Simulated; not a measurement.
NaCl:
```yaml
crystal:
  lattice:
    - [6.68037, 0.00000, 0.00000]
    - [-3.34019, 5.78537, 0.00000]
    - [0.00000, 0.00000, 6.98529]
  atoms:
    - { symbol: Na, position: [0.00000, 0.66673, 0.50000] }
    - { symbol: Na, position: [0.66673, 0.00000, 0.50000] }
    - { symbol: Na, position: [0.33327, 0.33327, 0.50000] }
    - { symbol: Na, position: [0.00000, 0.33341, 0.00000] }
    - { symbol: Na, position: [0.33341, 0.00000, 0.00000] }
    - { symbol: Na, position: [0.66659, 0.66659, 0.00000] }
    - { symbol: Cl, position: [0.66667, 0.33333, 0.25003] }
    - { symbol: Cl, position: [0.66667, 0.33333, 0.74997] }
    - { symbol: Cl, position: [0.33333, 0.66667, 0.25003] }
    - { symbol: Cl, position: [0.33333, 0.66667, 0.74997] }
    - { symbol: Cl, position: [0.00000, 0.00000, 0.75005] }
    - { symbol: Cl, position: [0.00000, 0.00000, 0.24995] }
```

Relaxed with PBEsol. Special points in fractions of this cell's reciprocal vectors: Γ (0.000, 0.000, 0.000); M (0.500, 0.000, 0.000); K (0.333, 0.333, 0.000); A (0.000, 0.000, 0.500); L (0.500, 0.000, 0.500); H (0.333, 0.333, 0.500).

**Question.** List the band energies nearest the valence-band maximum at these points for DFT-PBEsol with PAW potentials.

**Answer.** In eV from the valence-band maximum; about four levels below and three above (degenerate sets whole), none deeper than 8.9 eV; points with the same levels are listed once.

```json
[
 {"k": "Γ", "below": "-0.17 -0.17 0.00 0.00", "above": "4.39 7.20 7.20 7.20 7.20"},
 {"k": "M", "below": "-0.51 -0.51 -0.09 -0.09 -0.02", "above": "6.03 6.26 6.26"},
 {"k": "K", "below": "-0.45 -0.45 -0.45 -0.07 -0.07 -0.07", "above": "6.24 6.24 6.24"},
 {"k": "A", "below": "-0.31 -0.31 -0.31 -0.31", "above": "5.69 5.69 7.68 7.68 7.68 7.68"},
 {"k": "L", "below": "-0.66 -0.66 -0.66 -0.66", "above": "6.96 6.96 6.96 6.96"},
 {"k": "H", "below": "-0.59 -0.59 -0.59 -0.59 -0.59 -0.59", "above": "6.98 6.98 6.98 6.98 6.98 6.98"}
]
```

Space group P6_3/mmc (NiAs type, with Cl on the Ni sites and Na on the As sites). The workflow started from a Materials Project entry (that database holds measured and hypothetical structures alike); the Crystallography Open Database copy checked does not list it. It is not the phase usual at ambient conditions (space group No. 225). Symmetry was held in the PBEsol relaxation; whether a distortion lowers the energy is not shown. The cell is, to within tiny displacements, a √3×√3 supercell of the primitive one, three times its size. Its bands are therefore folded: Γ here also holds the levels of the primitive cell's K points, and many of the degeneracies listed come from folding. Point labels follow the cell of the run.

Potentials: the earlier of the program's two PAW sets. The files were generated under PBE; for other functionals the program regenerates the frozen cores, and for LDA and PBEsol the local potential too.
